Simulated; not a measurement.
ZnCu:
Space group Pm-3m (No. 221); a = b = c = 2.9076 Å, α = β = γ = 90.00°

```csv
atom,site,symmetry,x,y,z
Zn,1b,m-3m,0.5000,0.5000,0.5000
Cu,1a,m-3m,0.0000,0.0000,0.0000
```

This is the PBEsol-relaxed structure.

Q: All from DFT-PBEsol with PAW potentials, unless another level is named. Estimate the density of states at the Fermi level.

A: 0.25 states/eV per atom (mean over ±0.08 eV).

Q: Predict the formation energy from the elements (no fitted shifts).

A: -0.10 eV/atom.

Symmetry was held in the PBEsol relaxation. The run is not spin-polarised. The references are the lowest solids computed at this level, not always the standard phases.

Potentials: the earlier of the program's two PAW sets. The files were generated under PBE; for other functionals the program regenerates the frozen cores, and for LDA and PBEsol the local potential too.
